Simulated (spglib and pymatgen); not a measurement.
```cif
data_Fe4Si2
_chemical_formula_sum 'Fe4 Si2'
_space_group_name_H-M_alt 'P-3m1'
_space_group_IT_number 164
_space_group_name_Hall '-P 3 2"'
_cell_length_a 3.89994
_cell_length_b 3.89994
_cell_length_c 4.81744
_cell_angle_alpha 90.000
_cell_angle_beta 90.000
_cell_angle_gamma 120.000
loop_
_atom_site_label
_atom_site_type_symbol
_atom_site_symmetry_multiplicity
_atom_site_Wyckoff_symbol
_atom_site_fract_x
_atom_site_fract_y
_atom_site_fract_z
_atom_site_occupancy
Fe1 Fe 2 d 0.66667 0.33333 0.32093 1
Fe2 Fe 1 b 0.00000 0.00000 0.50000 1
Fe3 Fe 1 a 0.00000 0.00000 0.00000 1
Si1 Si 2 d 0.33333 0.66667 0.18118 1
```

Problem. How many optical modes are there at Γ, of which symmetry, and which show in IR and Raman spectra?

Solution. Point group -3m, 6 atoms in the primitive cell, 18 modes. Γ = 2A1g + 2Eg + 4A2u + 4Eu. Acoustic: A2u + Eu. IR active: 3A2u + 3Eu. Raman active: 2A1g + 2Eg. Silent: none. (Labels as in phonopy's character tables, standard setting.)

Structure: Materials Project mp-22787, relaxed with DFT. Worked out with spglib and pymatgen to 0.01 Å.
